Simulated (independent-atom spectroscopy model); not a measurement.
**X-ray reflectivity of GaAs / InP**

Simulated: specular X-ray reflectivity by Parratt recursion with Névot-Croce roughness and Henke factors; no beam divergence or background; θ is the grazing angle of incidence, not 2θ. Photon energy 10000 eV; layers from the top.

```tsv
layer	density (g/cm³)	thickness (nm)	roughness of its top (nm)
GaAs	5.18	3.43	0.5
InP	4.81	substrate	0.78
```

(θ (°), log₁₀ R): (0.100, -0.01), (0.150, -0.02), (0.200, -0.05), (0.250, -0.47), (0.300, -1.17), (0.350, -1.59), (0.400, -1.91), (0.450, -2.18), (0.500, -2.42), (0.550, -2.63), (0.600, -2.83), (0.650, -3.01), (0.700, -3.18), (0.750, -3.33), (0.800, -3.48), (0.850, -3.62), (0.900, -3.75), (0.950, -3.87), (1.000, -3.99), (1.050, -4.11), (1.100, -4.22), (1.150, -4.33), (1.200, -4.44), (1.250, -4.56), (1.300, -4.67), (1.350, -4.78), (1.400, -4.89), (1.450, -5.01), (1.500, -5.12), (1.550, -5.23), (1.600, -5.34), (1.650, -5.46), (1.700, -5.57), (1.750, -5.68), (1.800, -5.79), (1.850, -5.90), (1.900, -6.00), (1.950, -6.11), (2.000, -6.22), (2.050, -6.34), (2.100, -6.45), (2.150, -6.56), (2.200, -6.67), (2.250, -6.79), (2.300, -6.90), (2.350, -7.02), (2.400, -7.14), (2.450, -7.26), (2.500, -7.38), (2.550, -7.50)

The reflectivity stays below one half from 0.25° on. Away from its ends the grid shows no minima deeper than 0.02 in log₁₀ R, and log₁₀ R is -7.5 at 2.55°.
